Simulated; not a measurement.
ReTe₂ (R-3m), relaxed with PBE+D3(BJ) (plane waves, PAW): a = 3.3857 Å, b = 3.3857 Å, c = 20.7160 Å, α = 90.00°, β = 90.00°, γ = 120.00°.

```
Property              Result
--------------------  ------
ΔH_f (eV/atom)          0.29
B₀ by P(V) fit (GPa)    54.9
```

Task: The same phase is relaxed and computed with LDA in the same code. What are the cell and these values now?

Result: a = 3.3587 Å, b = 3.3587 Å, c = 20.8617 Å, α = 90.00°, β = 90.00°, γ = 120.00°.

* **ΔH_f (eV/atom)**: 0.28
* **B₀ by P(V) fit (GPa)**: 48.8

Constructed cells (a structure type filled with these elements, in neither database checked): ReTe2, R-3m (Re on 3a, Te on 6c). Weakly bound layers, chains or molecules computed without a dispersion correction, so cells and soft constants are ill determined: ReTe2, R-3m (Re on 3a, Te on 6c) with LDA. All cells were relaxed under the symmetry of their starts (and spin orders); stability against distortions was not tested throughout. Named crystals with no word on spin ran without spin polarisation. Scalar-relativistic: spin–orbit coupling is off unless named, which matters more the heavier the elements.

Potentials: the earlier of the program's two PAW sets. The files were generated under PBE; for other functionals the program regenerates the frozen cores, and for LDA and PBEsol the local potential too.

The program is a plane-wave DFT code.

Formation energies count from the lowest solids of the elements computed at the same level, not from gases.
